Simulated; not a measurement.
# ThSb: levels along high-symmetry lines

```
CELL_PARAMETERS angstrom
0.00000 3.18918 3.18918
3.18918 0.00000 3.18918
3.18918 3.18918 0.00000
ATOMIC_POSITIONS crystal
Th 0.50000 0.50000 0.50000
Sb 0.00000 0.00000 0.00000
```

Atoms are numbered in the order listed.

Structure from Materials Project entry mp-1751 (possibly hypothetical), not relaxed further.

Spin–orbit coupling is left out, though it moves levels of the heavy atoms by tenths of an eV or more.

Computed with DFT, LDA, all-electron LAPW, scalar-relativistic.

The runs use a Γ-centred 10×10×10 k mesh, Fermi–Dirac smearing of 0.03 eV, basis error target 1 meV/atom, no spin polarisation.

Points in fractions of the reciprocal vectors of this cell: Γ (0, 0, 0), X (0.5, 0, 0.5), U (0.625, 0.25, 0.625), K (0.375, 0.375, 0.75), L (0.5, 0.5, 0.5), W (0.5, 0.25, 0.75). The path joins them by straight lines in the order Γ–X–U–K–Γ–L–W–X; legs that retrace an earlier one aren't tabulated. Energies are in eV from the Fermi level.

Task: List the levels at L between -5 and 0.5 eV.

Result: -4.89, -2.99 (×2).

Task: List the levels at Γ between -5 and 0.5 eV.

Result: -1.21 (×3), -0.02 (×3).

Task: List the levels at U between -5 and 0.5 eV.

Result: -3.24, -2.46, -2.24, -0.43.

Task: What is the band gap?

Result: none: with an odd electron count and no spin polarisation the bands can't all be full, a metal in this set-up (spin order or a larger cell could open a gap).

A run of the calculation behind this (2 atoms in its input) took 11 s (wall time) on one thread (processor not recorded). The program was a development build.
